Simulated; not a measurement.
An input:

Input:
```yaml
crystal:
  lattice:
    - [4.508226, 0.0, 0.0]
    - [0.0, 5.164431, 0.0]
    - [0.0, 0.0, 33.0]
  periodic: [true, true, false]
  atoms:
    - { symbol: Sb, position: [0.0, 0.0, 0.55049] }
    - { symbol: Sb, position: [0.5, 0.5, 0.44951] }
    - { symbol: Sb, position: [0.5, 0.61986, 0.5383484] }
    - { symbol: Sb, position: [0.0, 0.11986, 0.4616516] }
kpoints:
  mp_grid: { grid: [6, 6, 1] }
basis: { xc_grid: 2 }
hamiltonian:
  xc: pbe
  pseudopotentials: { kind: paw }
scf:
  occupations: { method: gaussian, width: 0.05 }
relax:
  f_tol: 0.02
  max_steps: 150
  cell: {}
output:
  eigenvalues: true
```

**Question.** How many symmetry operations and irreducible k-points will the run report?

**Answer.** 4 operations, 16 of 36 k-points.

**Question.** With a cutoff of 420 eV, how many plane waves at Γ?

**Answer.** 15093.

It took around 5 core-minutes (rough) on shared server cores.

Space group Pmn2_1 (polar puckered (GeS)-type). The layer was typed in or built on a layer type; whether it exists free-standing was not checked. The PBE relaxation kept the symmetry of its start; whether a distortion lowers the energy is not shown. Spin–orbit coupling is left out wherever it is not named.

Potentials: the later of the program's two PAW sets.

The program is a plane-wave DFT code.
